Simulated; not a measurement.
Values for one crystal, relaxed and computed with PBEsol (plane waves, PAW); other levels are named.

| Quantity | Result |
|---|---|
| Volume per atom | 21.76 Å³ |
| Band gap | 0.42 eV (smallest direct gap 0.43 eV) |
| Hole effective mass with spin–orbit coupling | 0.46, 0.46, 2.2 mₑ (principal values) |
| Pressure derivative B′ | 5.0 |
| Valence-band maximum | at Γ |
| Bulk modulus (Birch–Murnaghan fit) | 575 kbar |
| Gap with spin–orbit coupling | 0.36 eV |

Task: Pick the material that matches.
A) ZnF2, rutile
B) AlN, rock salt
C) Ba2ZnN2, I4/mmm (Ba on 4e, Zn on 2a, N on 4e)
D) Al2ZnSe4, I-4 (Al on 2d, Al on 2b, Zn on 2a, Se on 8g)

Result: C, Ba2ZnN2, I4/mmm (Ba on 4e, Zn on 2a, N on 4e)

The first step of the workflow began from a Materials Project structure, measured or hypothetical; the Crystallography Open Database files this formula in space group No. 139, but the cells were not matched. Whether it is the stable phase at ambient conditions was not checked. The cell was relaxed with PBEsol under the symmetry of its start; its stability against distortions is not shown here. Scalar-relativistic: spin–orbit coupling is off unless named, which matters more the heavier the elements.

Potentials: the later of the program's two PAW sets.
